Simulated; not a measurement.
TiPbO$_{3}$:
```
CELL_PARAMETERS angstrom
      3.84229     0.00000     0.00000
      0.00000     3.84229     0.00000
      0.00000     0.00000     4.48474
ATOMIC_POSITIONS crystal
  Ti 0.50000 0.50000 0.47498
  Pb 0.00000 0.00000 0.02349
  O  0.50000 0.50000 0.86325
  O  0.50000 0.00000 0.37214
  O  0.00000 0.50000 0.37214
```

Relaxed with r²SCAN. Independent-particle spectrum: no excitons, no local fields, no scissors shift; 0.1 eV broadening; ε₁ of the summed bands alone.

Problem. Tabulate the dielectric function from the unnamed program at the r²SCAN level (PAW).

Solution. 

```csv
E (eV),ε₁ xx,ε₂ xx,ε₁ zz,ε₂ zz
0.0,5.92,0.00,6.01,0.00
0.4,5.94,0.00,6.03,0.00
0.8,6.01,0.00,6.09,0.00
1.2,6.13,0.00,6.20,0.00
1.6,6.32,0.00,6.37,0.00
2.0,6.60,0.00,6.60,0.00
2.4,7.01,0.00,6.93,0.00
2.8,7.68,0.00,7.42,0.00
3.2,9.01,0.17,8.23,0.05
3.6,11.81,2.58,9.67,0.41
4.0,8.85,5.96,10.62,2.51
4.4,7.80,6.88,10.56,4.53
4.8,6.52,5.82,10.26,8.61
5.2,7.59,6.46,7.67,9.06
5.6,4.23,7.96,6.41,7.20
6.0,4.48,6.93,7.14,7.67
6.4,3.71,7.21,4.60,12.04
6.8,3.82,7.67,0.71,9.91
7.2,1.99,8.97,1.41,10.91
7.6,-0.06,8.91,-1.73,10.71
8.0,-1.80,7.39,-3.29,6.06
8.4,-2.79,5.83,-2.11,5.96
8.8,-2.22,3.87,-2.75,5.30
9.2,-1.98,3.66,-3.38,3.86
9.6,-1.88,3.21,-2.59,2.77
10.0,-2.05,2.44,-2.31,2.10
10.4,-1.86,1.55,-1.64,1.75
10.8,-1.30,1.60,-1.39,1.38
11.2,-1.04,0.84,-1.08,1.45
11.6,-0.60,0.55,-1.01,0.77
12.0,-0.07,0.44,-0.47,0.48
```

Problem. From ε at 4.1 eV (xx: 8.37 + 5.69i), find n, k, the normal reflectivity and the absorption coefficient.

Solution. n = 3.04, k = 0.936, R = 29 %, α = 2kE/ħc = 390000 cm⁻¹.

With all bands, ε∞ without local fields is 6.14 (xx = yy), 6.24 (zz). DFPT, with local fields, gives 6.04 (xx = yy), 5.73 (zz).

Space group P4mm. Its axis ratio c/a = 1.17 departs by over 6 % from that of the usual cell of this phase: another minimum, or an error of the functional. Symmetry was held in the r²SCAN relaxation; phonons on a q-mesh show no instability. No spin polarisation was allowed. Spin–orbit coupling is left out wherever it is not named.

Potentials: the later of the program's two PAW sets.
